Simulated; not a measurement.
Mg3Sb2:
```xyz
5
Lattice="4.5516 0.0000 0.0000 -2.2758 3.9418 0.0000 0.0000 0.0000 7.1768" Properties=species:S:1:pos:R:3 pbc="T T T"
Sb     0.0000     2.6279     1.6088
Sb     2.2758     1.3139     5.5680
Mg     0.0000     0.0000     0.0000
Mg     0.0000     2.6279     4.5404
Mg     2.2758     1.3139     2.6364
```

Relaxed with PBEsol. Special points in fractions of this cell's reciprocal vectors: Γ (0.000, 0.000, 0.000); M (0.500, 0.000, 0.000); K (0.333, 0.333, 0.000); A (0.000, 0.000, 0.500); L (0.500, 0.000, 0.500); H (0.333, 0.333, 0.500).

Task: List the band energies nearest the Fermi level at these points for DFT-PBEsol with spin–orbit coupling with PAW potentials.

Result: In eV from the Fermi level; about four levels below and three above (degenerate sets whole), none deeper than 8.9 eV; points with the same levels are listed once.

```tsv
k	below	above
Γ	-0.37 -0.37 -0.03 -0.03	0.95 0.95 1.02 1.02
M	-2.43 -2.43 -1.08 -1.08	0.17 0.17 1.78 1.78
K	-2.78 -2.78 -2.64 -2.64	0.06 0.06 3.92 3.92
A	-0.77 -0.77 -0.74 -0.74	1.55 1.55 1.70 1.70
L	-1.71 -1.71 -1.67 -1.67	0.33 0.33 1.08 1.08
H	-1.22 -1.22 -1.11 -1.11	1.59 1.59 1.60 1.60
```

Space group P-3m1 (La2O3 or Ni2Al3 type). The PBEsol relaxation kept the symmetry of its start.

Potentials: the later of the program's two PAW sets.
